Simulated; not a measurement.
MoN:
```cif
data_MoN
_chemical_formula_sum 'Mo1 N1'
_space_group_name_H-M_alt 'P 1'
_space_group_IT_number 1
_cell_length_a 3.03499
_cell_length_b 3.03499
_cell_length_c 3.03499
_cell_angle_alpha 60.000
_cell_angle_beta 60.000
_cell_angle_gamma 60.000
loop_
_space_group_symop_operation_xyz
  'x, y, z'
loop_
_atom_site_label
_atom_site_type_symbol
_atom_site_fract_x
_atom_site_fract_y
_atom_site_fract_z
_atom_site_occupancy
Mo1 Mo 0.50000 0.50000 0.50000 1
N1 N 0.00000 0.00000 0.00000 1
```

Relaxed with PBEsol in a plane-wave PAW code. Indices refer to the conventional cell of Fm-3m, a = b = c = 4.2921 Å, α = β = γ = 90.00°.

Q: Simulate the powder diffraction pattern (Mo Kα, λ = 0.71073 Å; lines above 1 %) up to 2θ = 45°.

A: Simulated powder pattern, Mo Kα, λ = 0.71073 Å (kinematic, ideal powder, no thermal factors, no anomalous dispersion; the 30 strongest lines at most, above 1 %, up to 2θ = 45°):

```tsv
2θ (°)	d (Å)	I/Imax (%)	hkl
16.49	2.478	100	(111)
19.06	2.146	86	(200)
27.09	1.517	60	(220)
31.88	1.294	47	(311)
33.33	1.239	20	(222)
38.68	1.073	9.3	(400)
42.31	0.985	19	(331)
43.46	0.960	25	(420)
```

The start of the workflow was typed in or built on a structure type; the Crystallography Open Database copy checked does not list it. COD files the formula under space group No. 186. Whether it is the stable phase at ambient conditions was not checked. Symmetry was held in the PBEsol relaxation. At this level the phase is mechanically unstable. The workflow began spin-polarised and lost its moments.

Potentials: the earlier of the program's two PAW sets. The files were generated under PBE; for other functionals the program regenerates the frozen cores, and for LDA and PBEsol the local potential too.
